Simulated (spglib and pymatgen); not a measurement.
The cell below is in an arbitrary setting: basis, origin, orientation and order of atoms are not standard.

```
PrS
1.0
   -2.90359     2.90359     0.00000
    2.90359     5.80718     2.90359
    5.80718     0.00000     0.00000
Pr S
1 1
Direct
  0.12610   0.26093   0.46151
  0.12610   0.26093   0.96151
```

### Question
Reduce this cell to its standard setting and name the space group.

### Answer
Cubic, point group m-3m, Pearson symbol cF8, rock salt structure; the primitive cell holds 2 atoms. Sites, in one of the equivalent choices of origin:

Space group Fm-3m (No. 225); a = b = c = 5.807 Å, α = β = γ = 90.00°

```
atom  site  symmetry       x       y       z
----  ----  --------  ------  ------  ------
Pr      4a      m-3m  0.0000  0.0000  0.0000
S       4b      m-3m  0.5000  0.5000  0.5000
```

Coordinates from mp-2495 of the Materials Project (computed, not measured). Analysis: spglib and pymatgen, 0.01 Å.
